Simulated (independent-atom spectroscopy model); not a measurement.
Calculated thin-foil intensities (RBEB ionisation, xraylib yields and rates) for an ideal detector. Only a fixed set of main lines is modelled (Kα, Kβ; from Sc Lℓ, Lη, Lα, Lβ1-4,6,15, Lγ1-3; from Gd Mα and Mβ, which are rough), and Siegbahn partners within 80 eV are merged at their weighted mean. Lines under 0.5 % are left out. Conditions: 80 keV beam, spectrum up to 20 keV.

Question: Which composition gives this spectrum?

| energy (keV) | relative intensity |
| --- | --- |
| 0.678 | 8.8 |
| 0.693 | 2.3 |
| 0.776 | 99.8 |
| 0.791 | 28.5 |
| 0.866 | 5.5 |
| 1.740 | 99.9 |
| 1.836 | 2.8 |
| 4.993 | 2.0 |
| 5.589 | 0.55 |
| 5.633 | 48.4 |
| 6.196 | 3.1 |
| 6.206 | 21.1 |
| 6.317 | 4.6 |
| 6.587 | 8.1 |
| 6.925 | 100.0 |
| 7.183 | 3.6 |
| 7.482 | 1.9 |
| 7.649 | 13.5 |

In this model the signal per atom, relative to the largest, is 1.00 for the peak at 6.925, 0.999 for the peak at 1.740, 0.967 for the peak at 5.633.

A. SmCo₂Si₂
B. SmCoSi₂
C. SmCo₉Si₄
D. SmCo₉Si₂

Answer: A. Assignments: 0.678 Co Lℓ, 0.693 Co Lη, 0.776 Co Lα1,2, 0.791 Co Lβ1, 0.866 Co Lβ3,4, 1.740 Si Kα1,2, 1.836 Si Kβ1,3, 4.993 Sm Lℓ, 5.589 Sm Lη, 5.633 Sm Lα1,2, 6.196 Sm Lβ4, 6.206 Sm Lβ1, 6.317 Sm Lβ3, 6.587 Sm Lβ2,15, 6.925 Co Kα1,2, 7.183 Sm Lγ1, 7.482 Sm Lγ2,3, 7.649 Co Kβ1,3. Intensity over signal per atom gives Co 100.0/1.00 ≈ 100, Si 99.9/0.999 ≈ 100, Sm 48.4/0.967 ≈ 50, in the ratio 2 : 2 : 1.
